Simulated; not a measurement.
One crystal and one scan (scan of one atom of the cell) at two levels, PBE-D3(BJ) (plane waves to 420 eV, PAW, scalar-relativistic) and r2SCAN+rVV10 (plane waves to 500 eV, PAW, scalar-relativistic), each from its own relaxed cell and on its own mesh.

The crystal is ZrS$_{2}$ (CdI2 type); one S atom of a 3-atom cell moves by s along Cartesian z, with its periodic images.

The energy includes the smearing's −TS. ZrS2 is run without spin polarisation. ZrS2 was relaxed with its symmetry unable to fall. As the smearing reaches across the gap at some points, energies and forces of such displacements shift with the k mesh and the smearing. Both scans cover s from -0.770 to 0.770 Å.

```json
[
 {"quantity": "Lattice constant a (Å)", "run 1": "3.635", "run 2": "3.674"},
 {"quantity": "Lattice constant c (Å)", "run 1": "5.720", "run 2": "5.860"},
 {"quantity": "Relaxed volume (Å³/atom)", "run 1": "21.81", "run 2": "22.84"},
 {"quantity": "Energy at s = 0.770 Å (meV/cell)", "run 1": "2938", "run 2": "2931"},
 {"quantity": "Force along the line at s = -0.770 Å (eV/Å)", "run 1": "4.537", "run 2": "4.726"},
 {"quantity": "Force constant k = d²E/ds² at s = 0 (finite differences) (eV/Å²)", "run 1": "9.71", "run 2": "9.87"}
]
```

Problem. Which run is which level?

Solution. Run 1 is PBE-D3(BJ), run 2 is r2SCAN+rVV10. PBE-D3(BJ) gives the lower value for: lattice constant a; lattice constant c; relaxed volume; force along the line at s = -0.770 Å; force constant k = d²E/ds² at s = 0. They agree on: energy at s = 0.770 Å (within 1.5 %). Both give the same symmetry of the curve: not even: the positive side lies higher at ±0.770 Å. Neither level is exact: the differences show how much the result hangs on the functional.

(A displaced cell: forces are minus the slopes of the energy, force constants its curvatures, and phonons follow from these.)
